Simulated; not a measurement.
Computed map of one atom of the cell: CdI2 (CdI2 type)

CdI2 (CdI2 type)

```xyz
3
Lattice="4.2423 0.0000 0.0000 -2.1211 3.6739 0.0000 0.0000 0.0000 6.8253" Properties=species:S:1:pos:R:3 pbc="T T T"
Cd     0.0000     0.0000     0.0000
I      0.0000     2.4493     1.7302
I      2.1211     1.2246     5.0951
```

Two-dimensional scan of atom 2 (I, nearest neighbour Cd at 2.999 Å; its periodic images, 4.2 Å or more away, move with it): u runs along (1.000, 0.000, 0.000), v along (0.000, 1.000, 0.000) (Cartesian). Cell and other atoms are fixed.

Computed with PBE-D3(BJ) (plane waves to 420 eV, PAW, scalar-relativistic). k mesh 7×7×4 (Γ-centred), Fermi-Dirac smearing 0.05 eV. Energies are smeared free energies. Stress and pressure are positive under compression. Points where atoms come too close for the PAW data are left out (x in tables, blank in figures). CdI2 was relaxed with its symmetry unable to fall. Spin-orbit coupling is left out, though I is heavy. The PAW data are the program's earlier set. The zero of ΔE is the undisplaced structure. Axes are in Å.

ΔE (meV/cell), with u across and v down:

| v \ u | -0.990 | -0.660 | -0.330 | 0.000 | 0.330 | 0.660 | 0.990 |
|---|---|---|---|---|---|---|---|
| -0.990 | 810 | 1084 | 1389 | 1524 | 1389 | 1084 | 810 |
| -0.660 | 453 | 422 | 458 | 484 | 458 | 422 | 453 |
| -0.330 | 455 | 221 | 115 | 88 | 115 | 221 | 455 |
| 0.000 | 837 | 324 | 71 | 0 | 71 | 324 | 837 |
| 0.330 | 1615 | 651 | 184 | 54 | 184 | 651 | 1615 |
| 0.660 | 2633 | 1103 | 380 | 182 | 380 | 1103 | 2633 |
| 0.990 | x | 1502 | 589 | 342 | 589 | 1502 | x |

P (GPa), with u across and v down:

```
v \ u   -0.990  -0.660  -0.330  0.000  0.330  0.660  0.990
------  ------  ------  ------  -----  -----  -----  -----
-0.990     5.0     6.6     8.1    8.7    8.1    6.6    5.0
-0.660     3.0     3.0     3.2    3.3    3.2    3.0    3.0
-0.330     3.2     1.7     0.9    0.7    0.9    1.7    3.2
0.000      5.3     2.4     0.6    0.0    0.6    2.4    5.3
0.330      9.1     4.3     1.4    0.5    1.4    4.3    9.1
0.660     13.4     6.7     2.7    1.5    2.7    6.7   13.4
0.990        x     8.6     4.0    2.5    4.0    8.6      x
```

Summary:

| Property | Value |
|---|---|
| Principal force constants in the plane (five-point differences of the forces) | 1.2 eV/Å², isotropic |
| Centre of the map | a minimum |
| Lowest place on the grid | u = 0.000 Å, v = 0.000 Å (0 meV/cell) |

(A displaced cell: forces are minus the slopes of the energy, force constants its curvatures, and phonons follow from these.)
